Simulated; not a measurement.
HfRu, in the lowest among the structures calculated here: Pm-3m (No. 221), cP2, CsCl type; a = b = c = 3.209 Å, α = β = γ = 90.00°; Hf 1a (0.000, 0.000, 0.000); Ru 1b (0.500, 0.500, 0.500). Method: PBEsol (plane waves to 420 eV, PAW, scalar-relativistic). Element references, the lowest calculated here: Ru (P6₃/mmc), Hf (P6₃/mmc).

Total energies (eV/atom, σ → 0; comparable only within this code, potentials and settings):

| phase | E (eV/atom) |
|---|---|
| HfRu (Pm-3m) | -10708.024 |
| Ru (P6₃/mmc) | -5816.504 |
| Hf (P6₃/mmc) | -15598.026 |

Problem. What is the formation energy of this Pm-3m form of HfRu from the elements?

Solution. E_f = -10708.024 − [1 × (-15598.026) + 1 × (-5816.504)] / 2 = -0.76 eV/atom (-1.5 eV per formula unit).

Static energies, no anion corrections, no zero-point energy. Values are rounded to 0.01 eV/atom. Spin-orbit coupling is missing from these energies, which matters for elements this heavy. The compounds carry no spin polarisation.
